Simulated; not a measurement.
ZrCu:
Space group Pm-3m (No. 221); a = 3.2242 Å, b = 3.2242 Å, c = 3.2242 Å, α = 90.00°, β = 90.00°, γ = 90.00°

```json
[
 {"atom": "Zr", "site": "1b", "symmetry": "m-3m", "x": "0.5000", "y": "0.5000", "z": "0.5000"},
 {"atom": "Cu", "site": "1a", "symmetry": "m-3m", "x": "0.0000", "y": "0.0000", "z": "0.0000"}
]
```

Relaxed with PBEsol.

Decompose the optical modes at the zone centre into irreducible representations, and say which are infrared and Raman allowed.

Point group m-3m: Γ_opt = T1u. Infrared: T1u. Raman: none.

Assign frequencies (DFPT, PBEsol (plane waves, PAW)).

T1u 161 cm⁻¹.

The first step of the workflow began from a Materials Project structure, measured or hypothetical; the Crystallography Open Database copy checked does not list it. Whether it is the stable phase at ambient conditions was not checked. Symmetry was held in the PBEsol relaxation; its stability against distortions is not shown here. No spin polarisation was allowed. As this level gives no gap, phonon frequencies hold no LO–TO term and depend on the k-mesh and smearing (Fermi–Dirac, 0.1 eV here).

Potentials: the later of the program's two PAW sets.
